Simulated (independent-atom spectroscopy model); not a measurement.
# X-ray reflectivity of SnO₂ / Pd / Au / InP

Calculated: specular X-ray reflectivity by Parratt recursion with Névot-Croce roughness and Henke factors; no beam divergence or background; θ is the grazing angle of incidence, not 2θ. Photon energy 8047.8 eV; layers from the top.

```tsv
layer	density (g/cm³)	thickness (nm)	roughness of its top (nm)
SnO₂	6.43	9.97	0.85
Pd	11.33	6.46	0.52
Au	19.26	9.32	0.37
InP	4.81	substrate	0.88
```

```tsv
θ (°)	log₁₀ R
0.09	-0.02
0.13	-0.03
0.17	-0.04
0.21	-0.06
0.25	-0.07
0.29	-0.10
0.33	-0.15
0.37	-0.25
0.41	-0.51
0.45	-0.76
0.49	-0.50
0.53	-0.62
0.57	-1.43
0.61	-1.40
0.65	-1.30
0.69	-1.90
0.73	-3.40
0.77	-2.94
0.81	-2.39
0.85	-1.94
0.89	-1.86
0.93	-2.12
0.97	-2.82
1.01	-5.73
1.05	-3.51
1.09	-3.84
1.13	-4.99
1.17	-3.72
1.21	-3.67
1.25	-3.82
1.29	-3.43
1.33	-3.15
1.37	-3.12
1.41	-3.30
1.45	-3.66
1.49	-4.06
1.53	-4.29
1.57	-4.26
1.61	-4.13
1.65	-4.08
1.69	-4.20
1.73	-4.56
1.77	-5.09
1.81	-4.94
1.85	-4.68
1.89	-4.61
1.93	-4.66
1.97	-4.72
2.01	-4.74
2.05	-4.71
```

The reflectivity stays below one half from 0.41° on. Away from its ends the grid shows 9 minima deeper than 0.02 in log₁₀ R, and log₁₀ R is -4.7 at 2.05°.
